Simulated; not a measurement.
A run. Input:

Input:
```yaml
crystal:
  lattice:
    - [3.3011293363, 0.0, 0.0]
    - [-1.6505646681, 2.8588618664, 0.0]
    - [0.0, 0.0, 13.2582547129]
  atoms:
    - { symbol: Ti, position: [0.3333333333, 0.6666666667, 0.5726961521] }
    - { symbol: Ti, position: [0.6666666667, 0.3333333333, 0.4273038479] }
    - { symbol: Ti, position: [0.6666666667, 0.3333333333, 0.0726961521] }
    - { symbol: Ti, position: [0.3333333333, 0.6666666667, 0.9273038479] }
    - { symbol: Bi, position: [0.3333333333, 0.6666666667, 0.25] }
    - { symbol: Bi, position: [0.6666666667, 0.3333333333, 0.75] }
    - { symbol: N, position: [0.0, 0.0, 0.0] }
    - { symbol: N, position: [0.0, 0.0, 0.5] }
kpoints:
  mp_grid: { grid: [14, 14, 3] }
basis: { xc_grid: 2 }
hamiltonian:
  xc: pbe
  pseudopotentials: { kind: paw }
scf:
  occupations: { method: gaussian, width: 0.05 }
relax:
  f_tol: 0.01
  max_steps: 60
  cell: { stress_tol: 0.015 }
output: { eigenvalues: true }
```

Output (shortened):

```
Pseudopotential: Ti, paw, valence charge 12
Pseudopotential: Bi, paw, valence charge 15
Pseudopotential: N, paw, valence charge 5
Functional definition: PBE
Crystal: 8 atoms, lattice volume = 125.124 Å³
Basis set: ecut = 420 eV, 2517 PW (Γ), exchange–correlation on 48×48×180 points (8 copies of the dense FFT grid, shifted against one another)
Bands: 53, of which v1, the nominal top of the filled ones, is band 44 counted from 1 (43 counted from 0)
Symmetry: 24 space group operations
Space group: P63/mmc (ITA 194), of the structure as read, at distance tolerance 5.0e-5 Å
k-points: 48 of 588
SCF iter   1: F=—  HF=-35566.873470 eV  |F-HF|=—  |Δ(HF+E_count)|=         —  Δρ=5.72e-3  dr2=4.05e-2  ethr=1.77e-3  ⟨swp⟩=6.7  Hψ=10510  notcnv=0  defer=2
preconditioner: auto → Kerker (q_TF=auto, 2.573 Å⁻¹)
SCF iter   2: F=—  HF=-35566.868735 eV  |F-HF|=—  |Δ(HF+E_count)|=   4.73e-3  Δρ=2.93e-3  dr2=1.09e-2  ethr=4.60e-5  ⟨swp⟩=2.1  Hψ=3355  notcnv=0  defer=11
SCF iter   3: F=—  HF=-35566.867449 eV  |F-HF|=—  |Δ(HF+E_count)|=   1.29e-3  Δρ=8.92e-4  dr2=1.60e-3  ethr=1.24e-5  ⟨swp⟩=2.1  Hψ=2825  notcnv=0  defer=11
SCF iter   4: F=—  HF=-35566.867161 eV  |F-HF|=—  |Δ(HF+E_count)|=   2.88e-4  Δρ=2.09e-4  dr2=7.85e-5  ethr=1.82e-6  ⟨swp⟩=2.0  Hψ=3241  notcnv=0  defer=11
SCF iter   5: F=—  HF=-35566.867039 eV  |F-HF|=—  |Δ(HF+E_count)|=   1.22e-4  Δρ=6.52e-5  dr2=4.66e-6  ethr=8.92e-8  ⟨swp⟩=2.0  Hψ=3179  notcnv=0  defer=11
SCF iter   6: F=—  HF=-35566.867039 eV  |F-HF|=—  |Δ(HF+E_count)|=   4.50e-7  Δρ=1.99e-5  dr2=4.86e-7  ethr=5.30e-9  ⟨swp⟩=3.0  Hψ=4546  notcnv=0  defer=11
SCF iter   7: F=-35566.867039 eV  HF=-35566.867039 eV  |F-HF|=2.26e-8  |Δ(HF+E_count)|=   6.79e-8  Δρ=5.14e-6  dr2=4.36e-8  ethr=1.14e-10  ⟨swp⟩=11.3  Hψ=11646  notcnv=0
SCF 1 converged in 7 iterations: F = -35566.867039 eV  dr2 = 4.36e-8
relax step   1: F+E_penalty+E_count = -35566.86703935 eV  Δ(F+E_penalty+E_count) = +0.000e0 eV  max|allowed force component| = 2.544e-3 eV/Å  Δτ_max = 0.0000 Å  P = +0.048 GPa  Ω = 125.124 Å³  (7 SCF iters, dr2 threshold 1.00e-7 eV, accepted)
Crystal: 8 atoms, lattice volume = 125.085 Å³
iter 1 solved again at ethr=1.95e-7 eV; its pass at ethr=3.10e-3 eV (dr2=1.71e-4 eV) is discarded
SCF iter   1: F=—  HF=-35566.867466 eV  |F-HF|=—  |Δ(HF+E_count)|=         —  Δρ=3.15e-4  dr2=1.87e-4  ethr=1.95e-7  ⟨swp⟩=3.0  Hψ=12747  notcnv=0
preconditioner: auto → Kerker (q_TF=auto, 2.573 Å⁻¹)
SCF iter   2: F=—  HF=-35566.867444 eV  |F-HF|=—  |Δ(HF+E_count)|=   2.20e-5  Δρ=1.63e-4  dr2=6.13e-5  ethr=1.95e-7  ⟨swp⟩=1.4  Hψ=2568  notcnv=0
SCF iter   3: F=—  HF=-35566.867359 eV  |F-HF|=—  |Δ(HF+E_count)|=   8.52e-5  Δρ=5.39e-5  dr2=7.07e-6  ethr=6.96e-8  ⟨swp⟩=2.0  Hψ=3086  notcnv=0
SCF iter   4: F=—  HF=-35566.867358 eV  |F-HF|=—  |Δ(HF+E_count)|=   1.13e-6  Δρ=1.60e-5  dr2=5.19e-7  ethr=8.03e-9  ⟨swp⟩=2.0  Hψ=3364  notcnv=0
iter 5 did not close the SCF: its close was put off for the readings that it lacked (scf_convergence_deferred on its scf_iter line)
SCF iter   5: F=-35566.867358 eV  HF=-35566.867358 eV  |F-HF|=5.93e-9  |Δ(HF+E_count)|=   6.37e-8  Δρ=5.39e-6  dr2=3.28e-8  ethr=5.89e-10  ⟨swp⟩=2.0  Hψ=3176  notcnv=0
SCF iter   6: F=-35566.867358 eV  HF=-35566.867358 eV  |F-HF|=6.26e-10  |Δ(HF+E_count)|=   1.88e-9  Δρ=1.19e-6  dr2=1.88e-9  ethr=3.73e-11  ⟨swp⟩=2.5  Hψ=8497  notcnv=0
SCF 2 converged in 6 iterations: F = -35566.867358 eV  dr2 = 1.88e-9
relax step   2: F+E_penalty+E_count = -35566.86735806 eV  Δ(F+E_penalty+E_count) = -3.187e-4 eV  max|allowed force component| = 2.032e-2 eV/Å  Δτ_max = 0.0001 Å  P = +0.039 GPa  Ω = 125.085 Å³  energy of the carried Pulay correction = +4.898e-5 eV  (6 SCF …
Crystal: 8 atoms, lattice volume = 125.095 Å³
iter 1 solved again at ethr=9.91e-8 eV; its pass at ethr=3.10e-3 eV (dr2=8.72e-5 eV) is discarded
SCF iter   1: F=—  HF=-35566.867533 eV  |F-HF|=—  |Δ(HF+E_count)|=         —  Δρ=1.43e-4  dr2=9.52e-5  ethr=9.91e-8  ⟨swp⟩=2.1  Hψ=11460  notcnv=0
preconditioner: auto → Kerker (q_TF=auto, 2.573 Å⁻¹)
SCF iter   2: F=—  HF=-35566.867450 eV  |F-HF|=—  |Δ(HF+E_count)|=   8.25e-5  Δρ=7.46e-5  dr2=3.44e-5  ethr=9.91e-8  ⟨swp⟩=1.4  Hψ=2568  notcnv=0
SCF iter   3: F=—  HF=-35566.867441 eV  |F-HF|=—  |Δ(HF+E_count)|=   9.66e-6  Δρ=1.82e-5  dr2=2.18e-6  ethr=3.91e-8  ⟨swp⟩=1.9  Hψ=2780  notcnv=0
SCF iter   4: F=—  HF=-35566.867440 eV  |F-HF|=—  |Δ(HF+E_count)|=   3.91e-7  Δρ=1.07e-5  dr2=1.83e-7  ethr=2.48e-9  ⟨swp⟩=2.0  Hψ=3143  notcnv=0
iter 5 did not close the SCF: its close was put off for the readings that it lacked (scf_convergence_deferred on its scf_iter line)
SCF iter   5: F=-35566.867440 eV  HF=-35566.867440 eV  |F-HF|=6.90e-9  |Δ(HF+E_count)|=   3.02e-8  Δρ=4.09e-6  dr2=1.54e-8  ethr=2.08e-10  ⟨swp⟩=2.0  Hψ=3400  notcnv=0
SCF iter   6: F=-35566.867440 eV  HF=-35566.867440 eV  |F-HF|=3.20e-10  |Δ(HF+E_count)|=   2.04e-9  Δρ=9.88e-7  dr2=1.17e-9  ethr=1.75e-11  ⟨swp⟩=2.4  Hψ=8182  notcnv=0
SCF 3 converged in 6 iterations: F = -35566.867440 eV  dr2 = 1.17e-9
relax step   3: F+E_penalty+E_count = -35566.86744019 eV  Δ(F+E_penalty+E_count) = -8.213e-5 eV  max|allowed force component| = 6.496e-3 eV/Å  Δτ_max = 0.0005 Å  P = +0.025 GPa  Ω = 125.095 Å³  energy of the carried Pulay correction = +3.683e-5 eV  (6 SCF …
Crystal: 8 atoms, lattice volume = 125.098 Å³
iter 1 solved again at ethr=1.54e-8 eV; its pass at ethr=3.10e-3 eV (dr2=1.36e-5 eV) is discarded
SCF iter   1: F=—  HF=-35566.867523 eV  |F-HF|=—  |Δ(HF+E_count)|=         —  Δρ=5.08e-5  dr2=1.35e-5  ethr=1.54e-8  ⟨swp⟩=1.1  Hψ=9329  notcnv=0
preconditioner: auto → Kerker (q_TF=auto, 2.573 Å⁻¹)
SCF iter   2: F=—  HF=-35566.867443 eV  |F-HF|=—  |Δ(HF+E_count)|=   8.02e-5  Δρ=2.60e-5  dr2=5.19e-6  ethr=1.53e-8  ⟨swp⟩=1.1  Hψ=2551  notcnv=0
SCF iter   3: F=—  HF=-35566.867442 eV  |F-HF|=—  |Δ(HF+E_count)|=   1.55e-6  Δρ=6.90e-6  dr2=2.81e-7  ethr=5.90e-9  ⟨swp⟩=2.0  Hψ=2816  notcnv=0
SCF iter   4: F=—  HF=-35566.867442 eV  |F-HF|=—  |Δ(HF+E_count)|=   4.86e-8  Δρ=3.31e-6  dr2=1.48e-8  ethr=3.20e-10  ⟨swp⟩=2.0  Hψ=3203  notcnv=0
iter 5 did not close the SCF: its close was put off for the readings that it lacked (scf_convergence_deferred on its scf_iter line)
SCF iter   5: F=-35566.867442 eV  HF=-35566.867442 eV  |F-HF|=4.37e-10  |Δ(HF+E_count)|=   2.36e-9  Δρ=9.63e-7  dr2=1.11e-9  ethr=1.68e-11  ⟨swp⟩=2.0  Hψ=3400  notcnv=0
SCF iter   6: F=-35566.867442 eV  HF=-35566.867442 eV  |F-HF|=7.28e-12  |Δ(HF+E_count)|=  2.91e-11  Δρ=2.47e-7  dr2=6.99e-11  ethr=1.26e-12  ⟨swp⟩=2.6  Hψ=8468  notcnv=0
SCF 4 converged in 6 iterations: F = -35566.867442 eV  dr2 = 6.99e-11
relax step   4: F+E_penalty+E_count = -35566.86744157 eV  Δ(F+E_penalty+E_count) = -1.382e-6 eV  max|allowed force component| = 2.559e-3 eV/Å  Δτ_max = 0.0002 Å  P = +0.011 GPa  Ω = 125.098 Å³  energy of the carried Pulay correction = +3.341e-5 eV  (6 SCF …
Crystal: 8 atoms, lattice volume = 125.098 Å³
iter 1 solved again at ethr=2.00e-7 eV; its pass at ethr=3.10e-3 eV (dr2=1.76e-4 eV) is discarded
SCF iter   1: F=—  HF=-35566.867453 eV  |F-HF|=—  |Δ(HF+E_count)|=         —  Δρ=1.07e-4  dr2=3.04e-7  ethr=2.00e-7  ⟨swp⟩=3.8  Hψ=16613  notcnv=0
preconditioner: auto → Kerker (q_TF=auto, 2.573 Å⁻¹)
SCF iter   2: F=—  HF=-35566.867413 eV  |F-HF|=—  |Δ(HF+E_count)|=   4.03e-5  Δρ=5.45e-5  dr2=7.89e-8  ethr=3.45e-10  ⟨swp⟩=2.8  Hψ=4763  notcnv=0
SCF iter   3: F=—  HF=-35566.867427 eV  |F-HF|=—  |Δ(HF+E_count)|=   1.38e-5  Δρ=2.06e-6  dr2=2.29e-9  ethr=8.97e-11  ⟨swp⟩=2.4  Hψ=3375  notcnv=0
SCF iter   4: F=—  HF=-35566.867427 eV  |F-HF|=—  |Δ(HF+E_count)|=   7.09e-9  Δρ=5.43e-7  dr2=2.07e-10  ethr=2.60e-12  ⟨swp⟩=2.5  Hψ=4541  notcnv=0
SCF iter   5: F=—  HF=-35566.867427 eV  |F-HF|=—  |Δ(HF+E_count)|=  6.55e-11  Δρ=1.34e-7  dr2=1.04e-11  ethr=1.00e-12  ⟨swp⟩=1.4  Hψ=2694  notcnv=0
SCF iter   6: F=-35566.867427 eV  HF=-35566.867427 eV  |F-HF|=1.46e-11  |Δ(HF+E_count)|=  7.28e-12  Δρ=3.53e-8  dr2=1.77e-12  ethr=1.00e-12  ⟨swp⟩=7.4  Hψ=11132  notcnv=0
SCF 5 converged in 6 iterations: F = -35566.867427 eV  dr2 = 1.77e-12
relax step   5: F+E_penalty+E_count = -35566.86742695 eV  Δ(F+E_penalty+E_count) = +1.462e-5 eV  max|allowed force component| = 2.560e-3 eV/Å  Δτ_max = 0.0000 Å  P = +0.010 GPa  Ω = 125.098 Å³  stress off target by 1.47e-2 GPa  SCF on the basis re-selected at …
basis re-selected at this cell: Δ(F+E_penalty+E_count) = +1.462e-5 eV, ΔP =  0.000 GPa vs the last step
the relaxation is at rest under the 24 symmetry operations that the run kept from its start: a minimum is not shown …
SCF converged after 6 iterations
Free energy (F): -35566.867427 eV
Harris-Foulkes:  -35566.867427 eV  (|F-HF|=1.46e-11)
Internal energy: -35566.861272 eV  (E = F + TS)
E sigma→0 (E₀):  -35566.864350 eV
Entropy (-TS):   -0.006155 eV (-0.769 meV/atom)
Fermi energy:    15.267957 eV
--- Per-component energies (eV) ---
  E_band       = -581.071449
  E_kinetic    = 1967.749980
  E_local      = -6158.946421  (includes V_loc(G=0)·N_el)
  E_nonlocal   = 1242.711085
  E_hartree    = 2300.392135
  E_xc         = -817.596118
  E_vxc        = -936.567314  (∫ρ·V_xc dr)
  E_paw        = -25773.848729  (= ΣΔE_a)
  E_vpaw       = -1296.802783  (= ΣTr[D̂ρ^β])
  E_aug_tail   = -0.000286  (compensation charges beyond the density's cutoff)
  E_ewald      = -8327.322918
  E_smearing   = -0.006155  (= −TS)
  E_closure    = 0.000000  (closes the sum)
  Σ components = -35566.867427   (vs F -35566.867427, Δ=0.00e0)
  [band-id]    e_kinetic+e_local+e_nonlocal+2·e_hartree+e_vxc+e_vpaw+e_augmentation_tail = -581.071469   (vs E_band -581.071449, Δ=-1.94e-5)
--- Forces (eV/Å), atoms counted from 1 ---
  atom   1  Ti     0.00000000     0.00000000     0.00256035
  atom   2  Ti     0.00000000     0.00000000    -0.00256035
  atom   3  Ti     0.00000000     0.00000000     0.00256035
  atom   4  Ti     0.00000000     0.00000000    -0.00256035
  atom   5  Bi     0.00000000     0.00000000     0.00000000
  atom   6  Bi     0.00000000     0.00000000     0.00000000
  atom   7  N      0.00000000     0.00000000     0.00000000
  atom   8  N      0.00000000     0.00000000     0.00000000
  max |Σ_I F_I| component: 4.63e-17 eV/Å
--- Stress (GPa, compression-positive) ---
        0.014697       0.000000       0.000000
        0.000000       0.014697       0.000000
        0.000000       0.000000       0.001187
  P = ⅓ Tr σ = 0.0102 GPa (0.102 kbar)
--- Band table (eV; the first three rows and the last of 48) ---
  k-point 0: bands = ["-41.9336", "-41.9335", "-41.7899", "-41.7898", "-18.4963", "-18.4932", "-18.1373", "-18.1373", "-18.1372", "-18.1372", "-18.0059", "-18.0022", "-17.9891", "-17.9891", "-17.9890", "-17.9890", "-7.9136", "-7.9136", "-7.9136", "-7.9136", …
  k-point 1: bands = ["-41.9335", "-41.9335", "-41.7898", "-41.7898", "-18.4955", "-18.4940", "-18.1372", "-18.1372", "-18.1372", "-18.1372", "-18.0050", "-18.0031", "-17.9891", "-17.9891", "-17.9890", "-17.9890", "-7.9136", "-7.9136", "-7.9136", "-7.9136", …
  k-point 2: bands = ["-41.9310", "-41.9309", "-41.7905", "-41.7904", "-18.4943", "-18.4914", "-18.1588", "-18.1583", "-18.1433", "-18.1432", "-17.9996", "-17.9975", "-17.9922", "-17.9911", "-17.9875", "-17.9874", "-7.9161", "-7.9161", "-7.9014", "-7.9014", …
  k-point 47: bands = ["-41.8456", "-41.8456", "-41.8339", "-41.8339", "-18.4183", "-18.4181", "-18.4133", "-18.4132", "-18.3703", "-18.3702", "-18.0378", "-18.0375", "-17.9899", "-17.9895", "-17.9870", "-17.9869", "-7.8313", "-7.8313", "-7.8250", "-7.8250", …
--- Relaxed structure (4 steps of the walk, 4 accepted, 1 SCFs on fresh bases) ---
  F+E_penalty+E_count = -35566.86742695 eV   max|allowed force component| = 2.560e-3 eV/Å   (the final SCF, on the basis selected at the relaxed cell)
  cell:  # Å, volume = 125.0979 Å³
    - [3.3043216817320853, -2.8895420421460582e-11, 0.0]
    - [-1.6521608408410184, 2.8616265186701524, 0.0]
    - [0.0, 0.0, 13.229845926538493]
  atoms:
    - { symbol: Ti, position: [0.33333333333333337, 0.6666666666666667, 0.572743387131793] }
    - { symbol: Ti, position: [0.6666666666666665, 0.33333333333333337, 0.42725661286820715] }
    - { symbol: Ti, position: [0.6666666666666665, 0.33333333333333337, 0.07274338713179283] }
    - { symbol: Ti, position: [0.33333333333333337, 0.6666666666666667, 0.9272566128682074] }
    - { symbol: Bi, position: [0.33333333333333337, 0.6666666666666667, 0.25] }
    - { symbol: Bi, position: [0.6666666666666665, 0.33333333333333337, 0.75] }
    - { symbol: N, position: [0.0, 0.0, 0.0] }
    - { symbol: N, position: [0.0, 0.0, 0.5] }
```

Cost: about 2.2 core-minutes (a rough figure) on shared cores.

Space group P6_3/mmc. The start of the workflow was typed in or built on a structure type; neither database checked (COD, Materials Project) lists it. Whether it is the stable phase at ambient conditions was not checked. Symmetry was held in the PBE relaxation; its stability against distortions is not shown here. The run is not spin-polarised. Spin–orbit coupling is left out wherever it is not named.

Potentials: the later of the program's two PAW sets.

The program is a plane-wave DFT code.
